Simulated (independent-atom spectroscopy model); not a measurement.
## Angle-resolved photoemission from 0.51 nm PbS on Al₂O₃

Model calculation of the angle-resolved photoelectron peak ratio of a uniform film on a substrate, with effective attenuation lengths from TPP-2M inelastic mean free paths (nominal band gaps) corrected for elastic scattering by the single-scattering albedo, Dirac-Hartree-Slater cross sections, magic-angle geometry in the dipole approximation. Angles are from the surface normal. Film PbS (7.53 g/cm³) on Al₂O₃ (3.95 g/cm³), photon energy 1486.7 eV, peaks Pb 4d5/2 (film) and O 1s (substrate).

Attenuation lengths: 1.82 nm for the film peak in the film, 1.66 nm for the substrate peak in the film and 2.06 nm in the substrate.

The ratio is R = R∞·[1 − exp(−d/(L_f cos θ))]/exp(−d/(L_s cos θ)), with L_f and L_s the first two lengths and R∞ = 1.075 the ratio of the bulk signals, which holds the third.

```tsv
emission angle (°)	film/substrate ratio
0	0.357
10	0.364
20	0.384
30	0.424
40	0.492
45	0.543
50	0.613
55	0.710
```
